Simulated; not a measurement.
Input:

Si$_{2}$N$_{2}$O:
```
CELL_PARAMETERS angstrom
      4.46074    -2.75861     0.00000
      4.46074     2.75861     0.00000
      0.00000     0.00000     4.86510
ATOMIC_POSITIONS crystal
  Si 0.02568 0.32750 0.27109
  Si 0.97432 0.67250 0.77109
  Si 0.67250 0.97432 0.27109
  Si 0.32750 0.02568 0.77109
  N  0.09410 0.34219 0.61626
  N  0.90590 0.65781 0.11626
  N  0.65781 0.90590 0.61626
  N  0.34219 0.09410 0.11626
  O  0.78774 0.21226 0.21804
  O  0.21226 0.78774 0.71804
```

This is the PBEsol-relaxed structure.

Task: All from plane-wave PAW PBEsol, unless another level is named. Estimate the band gap.

Result: 4.94 eV (direct).

Task: Next, the HSE06 gap on the PBEsol cell?

Result: 6.54 eV.

Task: Next, the weight of the valence-edge state by species (Voronoi cells)?

Result: N 78 %, O 16 %, Si 6 %.

Space group Cmc2_1. The workflow started from a Materials Project entry (that database holds measured and hypothetical structures alike); the Crystallography Open Database files this formula in space group No. 36, but the cells were not matched. Whether it is the stable phase at ambient conditions was not checked. The cell was relaxed with PBEsol under the symmetry of its start; whether a distortion lowers the energy is not shown.

Potentials: the earlier of the program's two PAW sets. The files were generated under PBE; for other functionals the program regenerates the frozen cores, and for LDA and PBEsol the local potential too.
